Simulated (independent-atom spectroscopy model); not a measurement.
**X-ray reflectivity of IrO₂ / MgO**

Calculated: specular X-ray reflectivity by Parratt recursion with Névot-Croce roughness and Henke factors; no beam divergence or background; θ is the grazing angle of incidence, not 2θ. Photon energy 8047.8 eV; layers from the top.

```
layer  density (g/cm³)  thickness (nm)  roughness of its top (nm)
 IrO₂            10.56            2.62                       0.87
  MgO             3.58       substrate                       0.69
```

```tsv
θ (°)	log₁₀ R
0.1	-0.02
0.15	-0.03
0.2	-0.04
0.25	-0.07
0.3	-0.47
0.35	-0.75
0.4	-0.95
0.45	-1.13
0.5	-1.28
0.55	-1.43
0.6	-1.57
0.65	-1.71
0.7	-1.85
0.75	-1.99
0.8	-2.14
0.85	-2.28
0.9	-2.43
0.95	-2.59
1	-2.75
1.05	-2.91
1.1	-3.08
1.15	-3.26
1.2	-3.45
1.25	-3.64
1.3	-3.85
1.35	-4.07
1.4	-4.31
1.45	-4.57
1.5	-4.85
1.55	-5.17
1.6	-5.53
1.65	-5.95
1.7	-6.36
1.75	-6.54
1.8	-6.43
1.85	-6.30
1.9	-6.22
1.95	-6.18
2	-6.18
2.05	-6.20
2.1	-6.25
2.15	-6.32
2.2	-6.40
2.25	-6.50
2.3	-6.60
2.35	-6.72
2.4	-6.85
2.45	-6.98
2.5	-7.12
2.55	-7.27
2.6	-7.43
2.65	-7.59
2.7	-7.75
2.75	-7.92
2.8	-8.10
2.85	-8.27
2.9	-8.45
2.95	-8.63
3	-8.81
3.05	-8.99
```

The reflectivity stays below one half from 0.3° on. Away from its ends the grid shows 1 minimum deeper than 0.02 in log₁₀ R, and log₁₀ R is -9.0 at 3.05°.
